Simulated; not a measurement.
## TaSi₂ and its competing phases

Level of theory: DFT PBE, scalar-relativistic, plane waves, PAW. Settings: cutoff 420 eV, Γ-centred meshes spaced at most about 0.3 Å⁻¹, and about 0.25 Å⁻¹ or finer for metals (2π included), Gaussian smearing. No spin polarisation.

Energies over the elements count from the elements' standard structures at the same level, with no fitted energy shifts.

All energies are static (0 K, no zero-point motion). These runs have no spin–orbit coupling, which can matter for Ta.

The competitors are the elements and 4 reference phases of this chemical system (from databases or known types: Ta2Si, Ta3Si, Ta5Si3, TaSi2), relaxed at the same level; other known phases may be missing.

The candidate was reached from: random cell.

```
CELL_PARAMETERS angstrom
1.80383 1.04144 4.35038
-1.80383 1.04144 4.35038
0.00000 -2.08288 4.35038
ATOMIC_POSITIONS crystal
Ta 0.50000 0.50000 0.50000
Si 0.28899 0.28899 0.28899
Si 0.71101 0.71101 0.71101
```

**Question.** Where does it stand against these competitors?

**Answer.** Not the lowest form: another structure of the same formula lies lower. Its formation energy is -0.160 eV/atom. The lowest competing phase at this composition is this:

```tsv
phase	space group	source	share of atoms	ΔE_f (eV/atom)
TaSi2	P6_422 (No. 181)	COD	1.0000	-0.479
```

The candidate lies 0.32 eV/atom above this phase. The candidate matches no cell in the subsets of the Crystallography Open Database and the Materials Project at hand. The margin is far too high for a likely synthesis. It holds Si–Si nets (shortest 2.38 Å).
